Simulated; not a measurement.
In$_{2}$O$_{3}$:
Space group R-3c, hexagonal axes (No. 167); a = b = 5.513 Å, c = 14.534 Å, α = β = 90.00°, γ = 120.00°

```tsv
atom	site	symmetry	x	y	z
In	12c	3.	0.0000	0.0000	0.1426
O	18e	.2	0.2958	0.2958	0.2500
```
(The calculation used a cell of 10 atoms; values per cell refer to that cell.)

Relaxed with PBEsol.

Q: Give the optical modes at the zone centre with their infrared activity from DFPT, plane-wave PAW PBEsol.

A: Transverse frequencies, without the LO–TO term; a row sums one degenerate level.

```
ω (cm⁻¹)  degeneracy  IR ((D/Å)²/amu)     activity  symmetry
--------  ----------  ---------------  -----------  --------
122                1             0.00  IR-inactive       A2g
156                1             0.00  IR-inactive       A1g
165                2             0.00  IR-inactive        Eu
168                2             0.00  IR-inactive        Eg
213                2             0.00  IR-inactive        Eg
232                1             0.00  IR-inactive       A1u
255                1            34.01           IR       A2u
262                2             0.00  IR-inactive        Eg
286                2            30.72           IR        Eu
367                1             0.00  IR-inactive       A2g
370                2             0.00  IR-inactive        Eg
414                2            74.96           IR        Eu
467                2             3.27           IR        Eu
470                1            18.64           IR       A2u
483                1             0.00  IR-inactive       A1g
531                1             0.00  IR-inactive       A1u
565                2             0.00  IR-inactive        Eg
589                1             0.00  IR-inactive       A2g
```

Q: How high does the top mode go among those that the LO–TO term moves?

A: 574 cm⁻¹ for q along x, 574 cm⁻¹ for q along y, 575 cm⁻¹ for q along z.

The workflow started from a Materials Project entry (that database holds measured and hypothetical structures alike); the Crystallography Open Database files this formula in space group No. 167, but the cells were not matched. It is not the phase usual at ambient conditions (space group No. 206). The cell was relaxed with PBEsol under the symmetry of its start; phonons on a q-mesh show no instability.

Potentials: the earlier of the program's two PAW sets. The files were generated under PBE; for other functionals the program regenerates the frozen cores, and for LDA and PBEsol the local potential too.
